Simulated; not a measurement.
**AuS (rocksalt structure)**

Method: PBE, scalar-relativistic; no spin polarisation; PAW, 420 eV, 12×12×12 k-mesh, Gaussian smearing of 0.05 eV; PAW files: the program's generated set soft_2.

```
Au S
1.0
     0.00000    2.63182    2.63182
     2.63182    0.00000    2.63182
     2.63182    2.63182    0.00000
Au S
1 1
Direct
  0.50000 0.50000 0.50000
  0.00000 0.00000 0.00000
```

The structure was built from a prototype; whether the compound forms in it isn't claimed.

The cell above was scaled in volume, its shape and atoms being fixed by the lattice's symmetry. Energies are counted from the cell above.

The cell is relaxed to zero pressure at this level.

| V (Å³/atom) | ΔE (meV/atom) | P (GPa) |
| --- | --- | --- |
| 17.23 | 20.8 | 6.9 |
| 17.50 | 10.8 | 4.8 |
| 17.86 | 2.7 | 2.3 |
| 18.23 | 0.0 | 0.1 |
| 18.59 | 2.1 | -1.8 |
| 18.96 | 8.3 | -3.6 |
| 19.51 | 24.4 | -5.8 |
| 20.05 | 47.4 | -7.6 |

(1) What do the points give for the equilibrium volume, the bulk modulus and its pressure derivative (third-order Birch–Murnaghan)?

Answer:

(1) V0 = 18.25 Å³/atom, B0 = 104 GPa, B0′ = 5.3.

B0·V0 = 103.6 GPa × 18.25 Å³ = 11.80 eV/atom sets the scale: near the minimum ΔE ≈ ½ B0 V0 x², with x = V/V0 − 1, and a pressure of 1.0 GPa squeezes the volume by about 1 %. At the ends of the curve: x = −5.6 % predicts 18.4 meV/atom and the run gives 20.8; x = +9.9 % predicts 57.8 meV/atom and the run gives 47.4. Compression costs more and expansion less than the parabola says, since the crystal stiffens as it shrinks; B0′ measures that.

Scalar-relativistic only: spin–orbit splittings of the heavy atoms' levels are missing. The cell is a metal with an odd number of electrons, and spin polarisation wasn't tried.

Time and hardware: 8 of the runs behind this (PBE single point; inputs of 2 atoms) took 0.89 to 8.5 s of wall time each (median 1.1 s), on 2 threads of Arm Neoverse V2. Launch command: `dft run input.yaml --threads 2 --pin off --max-ram 2662MiB --backend cpu --events-out ev --progress --plain --runs-dir out`. The hosts were shared, so the times are rough. The program was a development build.
